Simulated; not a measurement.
An input:

Input:
```yaml
crystal:
  lattice:
    - [-2.0064122632, 2.0064122632, 6.2025841558]
    - [2.0064122632, -2.0064122632, 6.2025841558]
    - [2.0064122632, 2.0064122632, -6.2025841558]
  atoms:
    - { symbol: Sr, position: [0.6460292276, 0.6460292276, 0.0] }
    - { symbol: Sr, position: [0.3539707724, 0.3539707724, 0.0] }
    - { symbol: Sn, position: [0.0, 0.0, 0.0] }
    - { symbol: O, position: [0.8351523592, 0.8351523592, 0.0] }
    - { symbol: O, position: [0.1648476408, 0.1648476408, 0.0] }
    - { symbol: O, position: [0.5, 0.0, 0.5] }
    - { symbol: O, position: [0.0, 0.5, 0.5] }
kpoints:
  mp_grid: { grid: [10, 10, 10] }
  band_path:
    path:
      - [[0.0, 0.0, 0.0], [0.0, 0.0, 0.5], [0.25, 0.25, 0.25], [0.0, 0.5, 0.0], [0.0, 0.0, 0.0], [0.5, 0.5, -0.5], [0.2761598365, 0.7238401635, -0.2761598365]]  # Γ-X-P-N-Γ-M-S
      - [[-0.2761598365, 0.2761598365, 0.2761598365], [0.0, 0.0, 0.0]]  # S_0-Γ
      - [[0.0, 0.0, 0.5], [-0.052319673, 0.052319673, 0.5]]  # X-R
      - [[0.5, 0.5, -0.052319673], [0.5, 0.5, -0.5]]  # G-M
      - [VBM, CBM]
    npoints: 12
basis: { xc_grid: 2 }
hamiltonian:
  xc: lda
  pseudopotentials: { kind: paw }
scf:
  n_extra_bands: 14
  convergence: { dr2_threshold: 0.0000000001 }
  occupations: { method: fixed }
checkpoint: { write: static.run }
output:
  forces: true
  stress: true
  eigenvalues: true
  cutoff_correction: 700 eV
  dos:
    e_range: [-15.0, 12.0]
    de: 0.05
    nscf_kmesh: { grid: [15, 15, 15] }
    projected: { site_lists: { cell: [O, Sn, Sr] } }
```

**Question.** How many symmetry operations and irreducible k-points will the run report?

**Answer.** 16 operations, 102 of 1000 k-points.

**Question.** With a cutoff of 420 eV, how many plane waves at Γ?

**Answer.** 1953.

It took about 3 core-minutes (a rough figure) on shared server cores.

Space group I4/mmm. The workflow started from a Materials Project entry (that database holds measured and hypothetical structures alike); the Crystallography Open Database files this formula in space group No. 139, but the cells were not matched. Its standing as an ambient phase is unchecked. Symmetry was held in the LDA relaxation; of distortions, only those at the zone centre were tested. Spin–orbit coupling is left out wherever it is not named.

Potentials: the later of the program's two PAW sets.

The program is a plane-wave DFT code.
